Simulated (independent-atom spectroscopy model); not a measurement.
X-ray reflectivity of InP / WO₃ / Cr / La / Si

Calculated: specular X-ray reflectivity by Parratt recursion with Névot-Croce roughness and Henke factors; no beam divergence or background; θ is the grazing angle of incidence, not 2θ. Photon energy 8047.8 eV; layers from the top.

```csv
layer,density (g/cm³),thickness (nm),roughness of its top (nm)
InP,4.66,19.4,0.76
WO₃,6.81,3.07,0.61
Cr,6.14,54.7,0.54
La,5.25,13.4,0.73
Si,2.33,substrate,0.14
```

(θ (°), log₁₀ R): (0.060, -0.02), (0.070, -0.02), (0.080, -0.02), (0.090, -0.02), (0.100, -0.03), (0.110, -0.03), (0.120, -0.03), (0.130, -0.04), (0.140, -0.04), (0.150, -0.04), (0.160, -0.05), (0.170, -0.05), (0.180, -0.06), (0.190, -0.06), (0.200, -0.07), (0.210, -0.07), (0.220, -0.08), (0.230, -0.09), (0.240, -0.10), (0.250, -0.12), (0.260, -0.13), (0.270, -0.15), (0.280, -0.19), (0.290, -0.24), (0.300, -0.32), (0.310, -0.49), (0.320, -0.90), (0.330, -2.15), (0.340, -1.14), (0.350, -0.82), (0.360, -0.79), (0.370, -0.85), (0.380, -0.95), (0.390, -1.06), (0.400, -1.25), (0.410, -1.51), (0.420, -1.65), (0.430, -1.91), (0.440, -2.45), (0.450, -2.25), (0.460, -2.13), (0.470, -2.29), (0.480, -2.06), (0.490, -1.81), (0.500, -1.82), (0.510, -1.95), (0.520, -1.92), (0.530, -1.82), (0.540, -1.87), (0.550, -2.03)

The reflectivity stays below one half from 0.3° on. Away from its ends the grid shows 4 minima deeper than 0.02 in log₁₀ R, and log₁₀ R is -2.0 at 0.55°.
